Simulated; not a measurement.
Consider the following.

InSb:
Space group P3₁21 (No. 152); a = 4.587 Å, b = 4.587 Å, c = 10.033 Å, α = 90.00°, β = 90.00°, γ = 120.00°

```
atom  site  symmetry       x       y       z
----  ----  --------  ------  ------  ------
In      3a       .2.  0.5547  0.5547  0.0000
Sb      3b       .2.  0.5358  0.5358  0.5000
```

This is the PBEsol-relaxed structure.

All from PBEsol in a plane-wave PAW code, unless another level is named. Predict the electronic character.

no gap, with almost no states at the Fermi level (zero-gap or semimetallic).

Next, the formation energy from the elements (no fitted shifts)?

0.011 eV/atom.

Space group P3_121. The start of the workflow was typed in or built on a structure type; neither database checked (COD, Materials Project) lists it. It is not the phase usual at ambient conditions (space group No. 216). The PBEsol relaxation kept the symmetry of its start; whether a distortion lowers the energy is not shown. A small band overlap can be real or an error of a semilocal functional. The references are the lowest solids computed at this level, not always the standard phases. Spin–orbit coupling is left out wherever it is not named.

Potentials: the earlier of the program's two PAW sets. The files were generated under PBE; for other functionals the program regenerates the frozen cores, and for LDA and PBEsol the local potential too.
